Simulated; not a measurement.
**NaScSe2, vacancy hop by nudged elastic band**

input.yaml:

```yaml
crystal:
  lattice:
    - [3.96041981, 6.85964833, -1.64e-06]
    - [-3.96041981, 6.85964833, -1.64e-06]
    - [0.0, -2.28654778, 6.97544755]
  atoms:
    - { symbol: Na, position: [0.0030798, 0.00091676, 0.00303296] }
    - { symbol: Sc, position: [0.25638782, 0.24513998, 0.50234865] }
    - { symbol: Se, position: [0.12016983, 0.11604777, 0.71723281] }
    - { symbol: Se, position: [0.37578646, 0.3845823, 0.2812968] }
    - { symbol: Na, position: [-0.00020561, 0.50250933, 0.00195174] }
    - { symbol: Sc, position: [0.25371213, 0.74878178, 0.50445429] }
    - { symbol: Se, position: [0.11783109, 0.62124746, 0.71895111] }
    - { symbol: Se, position: [0.38257282, 0.88104045, 0.28161481] }
    - { symbol: Na, position: [0.49786852, 0.00288639, -0.00125088] }
    - { symbol: Sc, position: [0.75102502, 0.24555269, 0.4951266] }
    - { symbol: Se, position: [0.62115416, 0.12109053, 0.72212945] }
    - { symbol: Se, position: [0.87652628, 0.38178707, 0.28361909] }
    - { symbol: Na, position: [0.50281964, 0.50030229, -0.00365693] }
    - { symbol: Se, position: [0.61829718, 0.62251988, 0.7238074] }
    - { symbol: Se, position: [0.87994453, 0.88587267, 0.28680641] }
kpoints:
  mp_grid: { grid: [2, 2, 2] }
magnetization:
  spin_polarized: false
scf:
  occupations: { method: fermi_dirac, width: 0.1 }
hamiltonian:
  pseudopotentials: { kind: paw }
  xc: pbe
basis:
  ecutwfc: 420
neb:
  images: 3
  relax_end_points: true
  climbing: true
  f_tol: 0.1
  max_iterations: 40
  order_check: false
  final_atoms:
    - { symbol: Na, position: [0.0030798, 0.00091676, 0.00303296] }
    - { symbol: Sc, position: [0.25638782, 0.24513998, 0.50234865] }
    - { symbol: Se, position: [0.12016983, 0.11604777, 0.71723281] }
    - { symbol: Se, position: [0.37578646, 0.3845823, 0.2812968] }
    - { symbol: Na, position: [-0.00020561, 0.50250933, 0.00195174] }
    - { symbol: Sc, position: [0.25371213, 0.74878178, 0.50445429] }
    - { symbol: Se, position: [0.11783109, 0.62124746, 0.71895111] }
    - { symbol: Se, position: [0.38257282, 0.88104045, 0.28161481] }
    - { symbol: Na, position: [0.49786852, 0.00288639, -0.00125088] }
    - { symbol: Sc, position: [0.75690492, -0.25481167, 0.50494747] }
    - { symbol: Se, position: [0.62115416, 0.12109053, 0.72212945] }
    - { symbol: Se, position: [0.87652628, 0.38178707, 0.28361909] }
    - { symbol: Na, position: [0.50281964, 0.50030229, -0.00365693] }
    - { symbol: Se, position: [0.61829718, 0.62251988, 0.7238074] }
    - { symbol: Se, position: [0.87994453, 0.88587267, 0.28680641] }
```

Launch command:

```bash
dft run input.yaml --threads 4 --pin off --max-ram 8192MiB --backend cpu --events-out ev --progress --plain --runs-dir out
```

Origin of the cell: a database entry, scaled a little.

The cell is 2×2×1 cells of NaScSe2 with one Sc taken out; atom 10 (Sc) hops into the empty site, 3.96 Å away before the end points are relaxed. All atoms were shaken by about 0.02 Å first.

Output (shortened):

```
SCF iter   1: F=—  HF=-56124.029104 eV  Δρ=1.24e-3  dr2=8.49e-3  defer=11
SCF iter   2: F=—  HF=-56124.028452 eV  Δρ=6.00e-4  dr2=2.78e-3  defer=16
SCF iter   3: F=—  HF=-56124.028227 eV  Δρ=3.14e-4  dr2=9.58e-4  defer=16
[… 2 lines left out …]
SCF iter   6: F=—  HF=-56124.028273 eV  Δρ=1.45e-5  dr2=2.04e-6  defer=16
SCF iter   7: F=—  HF=-56124.028273 eV  Δρ=4.48e-6  dr2=1.97e-7  defer=16
SCF iter   8: F=-56124.028273 eV  HF=-56124.028273 eV  Δρ=1.78e-6  dr2=2.06e-8
NEB iter   1: max|band force component| = 1.218e1 eV/Å  barrier→ = 9.0774 eV  barrier← = 9.0774 eV  Δτ_max = 0.2000 Å  (45 SCF iters)
NEB iter   2: max|band force component| = 6.460e0 eV/Å  barrier→ = 4.4988 eV  barrier← = 4.4987 eV  Δτ_max = 0.1995 Å  (32 SCF iters)
NEB iter   3: max|band force component| = 3.241e0 eV/Å  barrier→ = 2.5945 eV  barrier← = 2.5944 eV  Δτ_max = 0.1974 Å  (29 SCF iters)
NEB iter   4: max|band force component| = 9.981e-1 eV/Å  barrier→ = 1.9468 eV  barrier← = 1.9467 eV  Δτ_max = 0.1458 Å  (31 SCF iters)
NEB iter   5: max|band force component| = 3.415e-1 eV/Å  barrier→ = 1.8246 eV  barrier← = 1.8246 eV  CI = image 2  Δτ_max = 0.0691 Å  (29 SCF iters)
NEB iter   6: max|band force component| = 3.041e-1 eV/Å  barrier→ = 1.7623 eV  barrier← = 1.7622 eV  CI = image 2  Δτ_max = 0.1766 Å  (28 SCF iters)
NEB iter   7: max|band force component| = 3.338e-1 eV/Å  barrier→ = 1.7705 eV  barrier← = 1.7704 eV  CI = image 2  Δτ_max = 0.0594 Å  (29 SCF iters)
NEB iter   8: max|band force component| = 1.281e-1 eV/Å  barrier→ = 1.7393 eV  barrier← = 1.7393 eV  CI = image 2  Δτ_max = 0.0892 Å  (25 SCF iters)
NEB iter   9: max|band force component| = 7.136e-2 eV/Å  barrier→ = 1.7278 eV  barrier← = 1.7277 eV  CI = image 2  Δτ_max = 0.1451 Å  (24 SCF iters)
NEB iter  10: max|band force component| = 2.802e-1 eV/Å  barrier→ = 1.6990 eV  barrier← = 1.6989 eV  CI = image 2  Δτ_max = 0.0728 Å  (9 SCF iters)
[… 4 lines left out …]
NEB iter  15: max|band force component| = 3.885e-1 eV/Å  barrier→ = 1.4587 eV  barrier← = 1.4587 eV  CI = image 2  Δτ_max = 0.0367 Å  (28 SCF iters)
NEB iter  16: max|band force component| = 4.559e-1 eV/Å  barrier→ = 1.4566 eV  barrier← = 1.4565 eV  CI = image 2  Δτ_max = 0.0734 Å  (24 SCF iters)
NEB iter  17: max|band force component| = 5.824e-1 eV/Å  barrier→ = 1.4468 eV  barrier← = 1.4467 eV  CI = image 2  Δτ_max = 0.1466 Å  (26 SCF iters)
NEB iter  18: max|band force component| = 4.379e-1 eV/Å  barrier→ = 1.3995 eV  barrier← = 1.3994 eV  CI = image 2  Δτ_max = 0.1997 Å  (29 SCF iters)
NEB iter  19: max|band force component| = 2.780e0 eV/Å  barrier→ = 1.2723 eV  barrier← = 1.2722 eV  CI = image 2  Δτ_max = 0.1005 Å  (31 SCF iters)
NEB iter  20: max|band force component| = 6.105e-1 eV/Å  barrier→ = 1.2590 eV  barrier← = 1.2589 eV  CI = image 2  Δτ_max = 0.2000 Å  (30 SCF iters)
NEB iter  21: max|band force component| = 5.589e-1 eV/Å  barrier→ = 0.9732 eV  barrier← = 0.9732 eV  CI = image 2  Δτ_max = 0.2000 Å  (34 SCF iters)
NEB iter  22: max|band force component| = 1.060e0 eV/Å  barrier→ = 0.9862 eV  barrier← = 0.9861 eV  CI = image 2  Δτ_max = 0.1000 Å  (34 SCF iters)
NEB iter  23: max|band force component| = 1.058e0 eV/Å  barrier→ = 0.9494 eV  barrier← = 0.9493 eV  CI = image 2  Δτ_max = 0.1008 Å  (30 SCF iters)
NEB iter  24: max|band force component| = 9.536e-2 eV/Å  barrier→ = 0.9413 eV  barrier← = 0.9412 eV  CI = image 2  Δτ_max = 0.0000 Å  (30 SCF iters)
--- NEB band (5 images, 24 band iterations, 686 SCF iterations, 52 more in tests of the images' electronic states and relaxations of end points) ---
  forward barrier  = 0.941322 eV
  backward barrier = 0.941247 eV
  lagrangian_above_aufbau_ev (what the smearing adds, to first order; not taken off the barriers): saddle image -0.134619 eV, end points -0.133809 and -0.134218 eV
  climbing image's point = of an order that was not read
  energies are F+E_penalty+E_count in eV, relative to image 0
  image     s (Å)  Δ vs image 0  max|band force component| (eV/Å)
      0    0.0000      0.000000                                 —
      1    1.7275      0.268518                          9.536e-2
  *   2    3.4660      0.941322                          7.397e-2
      3    5.1987      0.117385                          6.350e-2
      4    6.9315      0.000075                                 —
```

The converged band:

```csv
image,path over all atoms (Å),ΔF (eV),Sc x,y,z (Å)
0,0.00,0.000,1.98,5.72,3.50
1,1.73,0.269,2.06,5.14,3.86
2,3.47,0.941,2.88,4.17,3.62
3,5.20,0.117,3.56,2.71,3.77
4,6.93,0.000,3.96,2.29,3.50
```

Relaxed start, forces in eV/Å:

```xyz
15
Lattice="3.960 6.860 0.000 -3.960 6.860 0.000 0.000 -2.287 6.975" Properties=species:S:1:pos:R:3:forces:R:3 pbc="T T T" image=0
Na    0.000   -0.033   -0.102   -0.001    0.002    0.004
Sc    0.000    2.292    3.496   -0.001    0.000   -0.001
Se   -0.001    0.011    5.039    0.001   -0.003    0.001
Se   -0.001    4.573    1.953    0.000    0.003   -0.002
Na   -2.020    3.435    0.008    0.000    0.000    0.000
Sc   -1.981    5.722    3.495    0.001   -0.001    0.000
Se   -1.876    3.488    5.003    0.000    0.003    0.000
Se   -2.086    7.956    1.987    0.000   -0.003    0.002
Na    2.019    3.436    0.008    0.000   -0.001    0.000
Sc    1.980    5.722    3.496   -0.002    0.000    0.000
Se    1.873    3.489    5.005    0.001    0.002   -0.002
Se    2.084    7.956    1.988    0.000   -0.003    0.002
Na   -0.002    6.903    0.119    0.000   -0.001   -0.004
Se   -0.001    6.758    5.006    0.000    0.001   -0.001
Se   -0.001   11.542    1.987    0.001    0.002    0.000
```

Highest image (2), forces in eV/Å:

```xyz
15
Lattice="3.960 6.860 0.000 -3.960 6.860 0.000 0.000 -2.287 6.975" Properties=species:S:1:pos:R:3:forces:R:3 pbc="T T T" image=2
Na   -0.071    0.096    0.045    0.029    0.035   -0.008
Sc   -0.087    2.355    3.541    0.017    0.042   -0.044
Se   -0.317   -0.318    4.369    0.010    0.022    0.032
Se    0.576    4.682    2.320   -0.050   -0.002   -0.018
Na   -1.854    3.377   -0.721   -0.012   -0.033    0.013
Sc   -1.753    5.777    3.520    0.022   -0.034   -0.019
Se   -2.203    3.559    4.966    0.049    0.020    0.024
Se   -2.073    8.072    2.131   -0.043   -0.045   -0.046
Na    2.016    3.212    0.152   -0.026   -0.003    0.041
Sc    2.878    4.172    3.615   -0.003   -0.043   -0.001
Se    1.596    3.144    5.540    0.011   -0.043    0.047
Se    1.820    8.804    1.803    0.004    0.009    0.063
Na   -0.085    6.939    0.351   -0.035   -0.015   -0.074
Se   -0.192    6.701    5.253   -0.039    0.040   -0.021
Se    0.741   10.969    1.636    0.066    0.051    0.012
```

Relaxed end, forces in eV/Å:

```xyz
15
Lattice="3.960 6.860 0.000 -3.960 6.860 0.000 0.000 -2.287 6.975" Properties=species:S:1:pos:R:3:forces:R:3 pbc="T T T" image=4
Na   -0.039    0.007    0.015    0.000    0.000   -0.001
Sc    0.002    2.293    3.502   -0.004    0.001   -0.003
Se    0.103    0.057    5.004   -0.002    0.001    0.003
Se   -0.103    4.525    1.993    0.002    0.000   -0.002
Na   -1.980    3.400   -0.092    0.000    0.000   -0.009
Sc   -1.979    5.722    3.498    0.000    0.004    0.007
Se   -1.980    3.442    5.045    0.002    0.000   -0.004
Se   -1.979    8.005    1.957   -0.001   -0.002    0.005
Na    1.981    3.471    0.113    0.000    0.002    0.007
Sc    3.960    2.293    3.504    0.002    0.000   -0.006
Se    1.980    3.334    5.010    0.001   -0.003    0.000
Se    1.981    8.118    1.992    0.001    0.000    0.004
Na    0.042    6.867    0.013   -0.001   -0.001    0.001
Se   -0.102    6.916    5.005    0.003    0.002    0.003
Se    0.103   11.386    1.995   -0.002   -0.002   -0.005
```

Barrier of this path: 0.94 eV forwards, 0.94 eV backwards, after 24 band iterations.

Caveats: no moments, though an odd count or open d shells may carry them; the k mesh is coarse if the cell is a metal; a small cell with a neutral vacancy and no spin, whose shape can make like sites unlike; the cell is held at a rescaled volume, and strain moves barriers; the hop was drawn among near neighbours and need not be the easiest path; few images and a loose tolerance, and neither the top nor the ends were tested for their order.

The run took 13 min on 4 threads of AMD EPYC 7R43 64-Core Processor (Zen 3), on a shared host, peak memory 2.1 GiB, from the program's own first density.
